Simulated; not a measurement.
**Question.** GaPt₃N (anti-perovskite, Pm-3m) is relaxed with plane-wave PAW PBE. What lattice parameters of the conventional cell result?

**Answer.** a = 4.203 Å.

**Question.** Is it a metal or does it have a gap at this level?

**Answer.** No gap at this level.

The start of the workflow was typed in or built on a structure type; neither database checked (COD, Materials Project) lists it. Whether it is the stable phase at ambient conditions was not checked. Symmetry was held in the PBE relaxation; whether a distortion lowers the energy is not shown. No spin polarisation was allowed. The volume moved by 24 % from the start of the relaxation. Its formation energy is positive at this level, so the cell may be metastable or incomplete. Scalar-relativistic: spin–orbit coupling is off unless named, which matters more the heavier the elements.

Potentials: the earlier of the program's two PAW sets.
